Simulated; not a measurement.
SrZrO₃: computed property card

SrZrO$_{3}$:
```
CELL_PARAMETERS angstrom
      4.13682     0.00000     0.00000
      0.00000     4.13682     0.00000
      0.00000     0.00000     4.13682
ATOMIC_POSITIONS crystal
  Sr 0.50000 0.50000 0.50000
  Zr 0.00000 0.00000 0.00000
  O  0.00000 0.50000 0.00000
  O  0.50000 0.00000 0.00000
  O  0.00000 0.00000 0.50000
```

Space group Pm-3m (No. 221), cubic perovskite; conventional cell a = b = c = 4.137 Å, α = β = γ = 90.00°.

Method: HSE06 (plane waves, PAW). The cell and atoms are relaxed at this level. Other levels are named where they apply.

**Cell and energy**

Volume per atom: 14.16 Å³
Density: 5.32 g/cm³

**Electronic structure**

- Band gap = 4.89 eV (indirect)
- Valence-band maximum = at R
- Conduction-band minimum = at Γ
- Smallest direct gap on the standard path = 5.28 eV
- Gap with spin–orbit coupling = 4.85 eV (at the special points and the edges found without it)

**Mechanics**

* **Bulk modulus (Birch–Murnaghan fit)**: 168 GPa
* **Pressure derivative B′**: 4.2

**Charges**

- Bader charges: Sr +1.66, Zr +2.70, O -1.45 e

The first step of the workflow began from a Materials Project structure, measured or hypothetical; the Crystallography Open Database files this formula in space group No. 221, but the cells were not matched. Whether it is the stable phase at ambient conditions was not checked. The HSE06 relaxation kept the symmetry of its start; its stability against distortions is not shown here. No spin polarisation was allowed. The hybrid was solved on a coarse mesh, the path and, where they were found, the r²SCAN edge points; its band edges are the extreme levels among these. Scalar-relativistic: spin–orbit coupling is off unless named, which matters more the heavier the elements.

Potentials: the later of the program's two PAW sets.
